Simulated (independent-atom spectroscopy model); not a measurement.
# X-ray reflectivity of W / SiC

Simulated: specular X-ray reflectivity by Parratt recursion with Névot-Croce roughness and Henke factors; no beam divergence or background; θ is the grazing angle of incidence, not 2θ. Photon energy 6930.3 eV; layers from the top.

| layer | density (g/cm³) | thickness (nm) | roughness of its top (nm) |
| --- | --- | --- | --- |
| W | 17.54 | 10.6 | 0.97 |
| SiC | 3.21 | substrate | 0.98 |

```
θ (°)  log₁₀ R
  0.1    -0.02
 0.15    -0.03
  0.2    -0.04
 0.25    -0.05
  0.3    -0.06
 0.35    -0.07
  0.4    -0.09
 0.45    -0.12
  0.5    -0.15
 0.55    -0.21
  0.6    -0.32
 0.65    -0.52
  0.7    -0.92
 0.75    -1.62
  0.8    -2.08
 0.85    -1.76
  0.9    -1.67
 0.95    -1.77
    1    -2.00
 1.05    -2.39
  1.1    -3.00
 1.15    -3.65
  1.2    -3.28
 1.25    -3.02
  1.3    -2.96
 1.35    -3.04
  1.4    -3.23
 1.45    -3.54
  1.5    -4.01
 1.55    -4.74
  1.6    -4.97
 1.65    -4.53
  1.7    -4.35
 1.75    -4.34
  1.8    -4.44
 1.85    -4.65
  1.9    -4.97
 1.95    -5.44
    2    -6.16
 2.05    -6.51
```

The reflectivity stays below one half from 0.6° on. Away from its ends the grid shows 3 minima deeper than 0.02 in log₁₀ R, and log₁₀ R is -6.5 at 2.05°.
